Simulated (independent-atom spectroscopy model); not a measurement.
Simulated ion backscattering from a thin film (Rutherford cross sections with L'Ecuyer screening, mean atomic weights, no energy loss or resonances); ideal resolution, and atoms about as light as the ion give no peak. Conditions: 2 MeV ⁴He ions, scattering angle 150°.

Question: Every element of the compound shows at least one peak. Which elements are present, and in what ratio?

```
energy (keV)  relative intensity
         770                20.1
        1376                34.5
        1500               100.0
```

In this model the signal per atom, relative to the largest, is 0.101 for the peak at 770, 0.690 for the peak at 1376, 1.00 for the peak at 1500.

Answer: CaCr₂O₄. Assignments: 770 O, 1376 Ca, 1500 Cr. Intensity over signal per atom gives O 20.1/0.101 ≈ 200, Ca 34.5/0.690 ≈ 50, Cr 100.0/1.00 ≈ 100, in the ratio 4 : 1 : 2.
